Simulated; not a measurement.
Input and command of a calculation (plane waves; scalar-relativistic PAW potentials unless the input names others):

```yaml
crystal:
  lattice:
    - [0.0, 4.1655863758, 4.1655863758]
    - [4.1655863758, 0.0, 4.1655863758]
    - [4.1655863758, 4.1655863758, 0.0]
  atoms:
    - { symbol: Rb, position: [0.25, 0.25, 0.25] }
    - { symbol: Rb, position: [0.75, 0.75, 0.75] }
    - { symbol: Na, position: [0.5, 0.5, 0.5] }
    - { symbol: Ni, position: [0.0, 0.0, 0.0], spin: 0.86 }
    - { symbol: F, position: [0.7742615798, 0.7742615798, 0.2257384202] }
    - { symbol: F, position: [0.7742615798, 0.2257384202, 0.7742615798] }
    - { symbol: F, position: [0.2257384202, 0.7742615798, 0.2257384202] }
    - { symbol: F, position: [0.7742615798, 0.2257384202, 0.2257384202] }
    - { symbol: F, position: [0.2257384202, 0.2257384202, 0.7742615798] }
    - { symbol: F, position: [0.2257384202, 0.7742615798, 0.7742615798] }
basis:
  ecutwfc: 420
kpoints:
  mp_grid: { grid: [1, 1, 1] }
hamiltonian:
  xc: pbesol
scf:
  occupations: { method: gaussian, width: 0.1 }
  max_iter: 100
output:
  forces: true
  eigenvalues: true
  stress: true
magnetization:
  spin_polarized: true
```

```bash
dft run input.yaml --threads 1 --pin off --max-ram 2560MiB --backend cpu --events-out ev --progress --plain --runs-dir out
```

Abridged log:
```
Basis set: ecut = 420 eV, 2741 PW (Γ), exchange–correlation on 80×80×80 points (8 copies of the dense FFT grid, shifted against one another)
Bands: 54, of which v1, the nominal top of the filled ones, is band 44 counted from 1 (43 counted from 0)
Symmetry: 48 space group operations
k-points: 1
SCF iter   1: F=—  HF=-18531.305497 eV  |F-HF|=—  |Δ(HF+E_count)|=         —  Δρ=1.42e-1 (↑1.07e-1 ↓1.42e-1) dr2=6.54e1  dr2_m=4.75e-1  M=0.991 μB ∫|m|=0.995 μB  β_m=0.30  ethr=3.10e-3  ⟨swp⟩=6.0  Hψ=419  notcnv=0  defer=2
Mixer restart at iter 1: flushing history
spin=Collinear: Resta preconditioning applied to the charge; magnetization (m = ρ↑ − ρ↓) channel mixes plain (no charge-response kernel on spin).
SCF iter   2: F=—  HF=-18524.235683 eV  |F-HF|=—  |Δ(HF+E_count)|=    7.07e0  Δρ=3.88e-2 (↑2.79e-2 ↓3.88e-2) dr2=4.94e0  dr2_m=1.06e-1  M=1.000 μB ∫|m|=1.027 μB  β_m=0.31  ethr=3.10e-3  ⟨swp⟩=3.0  Hψ=263  notcnv=0  defer=6
spin=Collinear: Kerker preconditioning applied to the charge; magnetization (m = ρ↑ − ρ↓) channel mixes plain (no charge-response kernel on spin).
SCF iter   3: F=—  HF=-18522.903865 eV  |F-HF|=—  |Δ(HF+E_count)|=    1.33e0  Δρ=2.52e-2 (↑2.02e-2 ↓2.52e-2) dr2=2.91e0  dr2_m=5.08e-2  M=1.000 μB ∫|m|=1.028 μB  β_m=0.56  ethr=3.10e-3  ⟨swp⟩=3.0  Hψ=188  notcnv=0  defer=6
SCF iter   4: F=—  HF=-18521.938190 eV  |F-HF|=—  |Δ(HF+E_count)|=   9.66e-1  Δρ=1.10e-2 (↑8.17e-3 ↓1.10e-2) dr2=6.45e-1  dr2_m=5.12e-3  M=1.000 μB ∫|m|=1.046 μB  β_m=0.65  ethr=3.10e-3  ⟨swp⟩=3.0  Hψ=211  notcnv=0  defer=6
SCF iter   5: F=—  HF=-18521.801156 eV  |F-HF|=—  |Δ(HF+E_count)|=   1.37e-1  Δρ=5.27e-3 (↑4.16e-3 ↓5.27e-3) dr2=1.74e-1  dr2_m=8.01e-4  M=1.000 μB ∫|m|=1.051 μB  β_m=0.83  ethr=7.41e-4  ⟨swp⟩=3.0  Hψ=202  notcnv=0  defer=6
SCF iter   6: F=—  HF=-18521.773383 eV  |F-HF|=—  |Δ(HF+E_count)|=   2.78e-2  Δρ=2.30e-3 (↑1.76e-3 ↓2.30e-3) dr2=1.58e-2  dr2_m=1.37e-4  M=1.000 μB ∫|m|=1.050 μB  β_m=0.91  ethr=2.00e-4  ⟨swp⟩=3.0  Hψ=172  notcnv=0  defer=6
SCF iter   7: F=—  HF=-18521.777940 eV  |F-HF|=—  |Δ(HF+E_count)|=   4.56e-3  Δρ=1.68e-3 (↑9.96e-4 ↓1.68e-3) dr2=6.56e-3  dr2_m=1.84e-4  M=1.000 μB ∫|m|=1.050 μB  β_m=0.88  ethr=1.82e-5  ⟨swp⟩=2.0  Hψ=192  notcnv=0  defer=6
SCF iter   8: F=—  HF=-18521.776740 eV  |F-HF|=—  |Δ(HF+E_count)|=   1.20e-3  Δρ=2.36e-4 (↑2.36e-4 ↓1.69e-4) dr2=1.28e-4  dr2_m=2.82e-5  M=1.000 μB ∫|m|=1.050 μB  β_m=0.94  ethr=7.54e-6  ⟨swp⟩=2.0  Hψ=196  notcnv=0  defer=6
SCF iter   9: F=—  HF=-18521.776802 eV  |F-HF|=—  |Δ(HF+E_count)|=   6.26e-5  Δρ=9.13e-5 (↑9.13e-5 ↓7.77e-5) dr2=5.35e-5  dr2_m=1.04e-7  M=1.000 μB ∫|m|=1.050 μB  β_m=0.97  ethr=1.47e-7  ⟨swp⟩=2.0  Hψ=188  notcnv=0  defer=6
SCF iter  10: F=—  HF=-18521.776811 eV  |F-HF|=—  |Δ(HF+E_count)|=   8.32e-6  Δρ=3.78e-5 (↑3.41e-5 ↓3.78e-5) dr2=6.79e-6  dr2_m=9.64e-9  M=1.000 μB ∫|m|=1.050 μB  β_m=0.98  ethr=6.15e-8  ⟨swp⟩=2.5  Hψ=155  notcnv=0  defer=6
SCF iter  11: F=—  HF=-18521.776813 eV  |F-HF|=—  |Δ(HF+E_count)|=   2.41e-6  Δρ=2.05e-5 (↑1.89e-5 ↓2.05e-5) dr2=1.36e-6  dr2_m=9.13e-9  M=1.000 μB ∫|m|=1.050 μB  β_m=0.89  ethr=7.80e-9  ⟨swp⟩=2.0  Hψ=182  notcnv=0  defer=6
SCF iter  12: F=—  HF=-18521.776813 eV  |F-HF|=—  |Δ(HF+E_count)|=   1.87e-7  Δρ=1.16e-5 (↑8.83e-6 ↓1.16e-5) dr2=4.51e-7  dr2_m=3.50e-9  M=1.000 μB ∫|m|=1.050 μB  β_m=0.80  ethr=1.57e-9  ⟨swp⟩=2.0  Hψ=174  notcnv=0  defer=6
SCF iter  13: F=—  HF=-18521.776813 eV  |F-HF|=—  |Δ(HF+E_count)|=   5.03e-9  Δρ=1.19e-6 (↑1.13e-6 ↓1.19e-6) dr2=7.24e-9  dr2_m=2.67e-11  M=1.000 μB ∫|m|=1.050 μB  β_m=0.90  ethr=5.19e-10  ⟨swp⟩=2.0  Hψ=194  notcnv=0  defer=6
SCF iter  14: F=-18521.776813 eV  HF=-18521.776813 eV  |F-HF|=4.00e-11  |Δ(HF+E_count)|=   1.37e-8  Δρ=3.18e-7 (↑3.18e-7 ↓3.06e-7) dr2=1.04e-9  dr2_m=2.30e-12  M=1.000 μB ∫|m|=1.050 μB  ethr=8.32e-12  ⟨swp⟩=11.5  Hψ=482  notcnv=0
SCF 1 converged in 14 iterations: F = -18521.776813 eV  dr2 = 1.04e-9
SCF converged after 14 iterations
Magnetization: 1.0000 μB (44.0000 up, 43.0000 down)
Absolute magnetization: 1.0507 μB (∫|ρ↑−ρ↓|, with the PAW one-centre terms)
Spin contamination: 0.0117 ħ² per cell (⟨S²⟩ above its minimum at these occupations)
Per-site moments (μB) at R_I (Å): [(-0.00031154, 1.21788209), (-0.00031154, 1.21788209), (0.00109885, 0.94252974), (0.76011090, 0.77577463), (0.03657625, 0.77577463), (0.03657625, 0.77577463), (0.03657625, 0.77577463), (0.03657625, 0.77577463), (0.03657625, 0.77577463), (0.03657625, 0.77577463)]
Free energy (F): -18521.776813 eV
Harris-Foulkes:  -18521.776813 eV  (|F-HF|=4.00e-11)
Internal energy: -18521.720394 eV  (E = F + TS)
E sigma→0 (E₀):  -18521.748604 eV
Entropy (-TS):   -0.056419 eV (-5.642 meV/atom)
Fermi energy:    5.296294 eV
--- Forces (eV/Å), atoms counted from 1 ---
  atom   1  Rb     0.00000000     0.00000000     0.00000000
  atom   2  Rb     0.00000000     0.00000000     0.00000000
  atom   3  Na     0.00000000     0.00000000     0.00000000
  atom   4  Ni     0.00000000     0.00000000     0.00000000
  atom   5  F      0.00000000     0.00000000     0.29534575
  atom   6  F      0.00000000     0.29534575     0.00000000
  atom   7  F      0.00000000    -0.29534575     0.00000000
  atom   8  F     -0.29534575     0.00000000     0.00000000
  atom   9  F      0.00000000     0.00000000    -0.29534575
  atom  10  F      0.29534575     0.00000000     0.00000000
--- Stress (GPa, compression-positive) ---
        6.973942       0.000000       0.000000
        0.000000       6.973942       0.000000
        0.000000       0.000000       6.973942
  P = ⅓ Tr σ = 6.9739 GPa (69.739 kbar)
```

What is wrong with this input?

The fault is one k-point for a small cell (kpoints.mp_grid.grid: [8, 8, 8] → [1, 1, 1], the first being the value of the sound run). Setting it back cures it. The run converged all the same, with an energy at zero smearing 280 meV/atom above the reference's, pressure 6.97 GPa, largest force 0.295 eV/Å, gap on the mesh 0.00 eV, so convergence alone doesn't show that an input is right. A reference run on usual settings, whose relaxation ended at this geometry, converged, and the end of its own relaxation has pressure -0.01 GPa, largest force 0.002 eV/Å, no gap on the mesh.

The run took 3 s on 1 thread of Arm Neoverse V1, with other jobs on the host, peak memory 0.35 GiB.